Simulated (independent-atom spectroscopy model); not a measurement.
**X-ray reflectivity of SrTiO₃ / Ni / La / Pt / SiC**

Simulated: specular X-ray reflectivity by Parratt recursion with Névot-Croce roughness and Henke factors; no beam divergence or background; θ is the grazing angle of incidence, not 2θ. Photon energy 8047.8 eV; layers from the top.

```csv
layer,density (g/cm³),thickness (nm),roughness of its top (nm)
SrTiO₃,4.74,3.11,0.43
Ni,7.78,7.28,0.96
La,5.34,1.81,0.51
Pt,20.18,28.6,0.18
SiC,3.21,substrate,0.39
```

(θ (°), log₁₀ R): (0.070, -0.01), (0.090, -0.01), (0.110, -0.01), (0.130, -0.01), (0.150, -0.02), (0.170, -0.02), (0.190, -0.02), (0.210, -0.02), (0.230, -0.03), (0.250, -0.03), (0.270, -0.04), (0.290, -0.04), (0.310, -0.05), (0.330, -0.06), (0.350, -0.07), (0.370, -0.09), (0.390, -0.13), (0.410, -0.19), (0.430, -0.30), (0.450, -0.42), (0.470, -0.45), (0.490, -0.40), (0.510, -0.36), (0.530, -0.36), (0.550, -0.42), (0.570, -0.56), (0.590, -0.76), (0.610, -0.92), (0.630, -1.21), (0.650, -1.47), (0.670, -1.37), (0.690, -1.33), (0.710, -1.48), (0.730, -1.77), (0.750, -1.69), (0.770, -1.46), (0.790, -1.44), (0.810, -1.64), (0.830, -2.02), (0.850, -2.10), (0.870, -1.87), (0.890, -1.81), (0.910, -1.93), (0.930, -2.25), (0.950, -2.78), (0.970, -2.93), (0.990, -2.41), (1.010, -2.10), (1.030, -2.00), (1.050, -2.08)

The reflectivity stays below one half from 0.45° on. Away from its ends the grid shows 5 minima deeper than 0.02 in log₁₀ R, and log₁₀ R is -2.1 at 1.05°.
